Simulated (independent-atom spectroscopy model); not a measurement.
Angle-resolved photoemission from 2.8 nm Al on SiC

Simulated: angle-resolved photoelectron peak ratio of a uniform film on a substrate, with effective attenuation lengths from TPP-2M inelastic mean free paths (nominal band gaps) corrected for elastic scattering by the single-scattering albedo, Dirac-Hartree-Slater cross sections, magic-angle geometry in the dipole approximation. Angles are from the surface normal. Film Al (2.65 g/cm³) on SiC (3.21 g/cm³), photon energy 1486.7 eV, peaks Al 2s (film) and C 1s (substrate).

Attenuation lengths: 2.78 nm for the film peak in the film, 2.49 nm for the substrate peak in the film and 2.32 nm in the substrate.

The ratio is R = R∞·[1 − exp(−d/(L_f cos θ))]/exp(−d/(L_s cos θ)), with L_f and L_s the first two lengths and R∞ = 1.120 the ratio of the bulk signals, which holds the third.

```
emission angle (°)  film/substrate ratio
                 0                  2.19
                10                  2.25
                20                  2.44
                30                  2.83
                40                  3.56
                45                  4.18
                50                  5.11
                55                  6.60
```
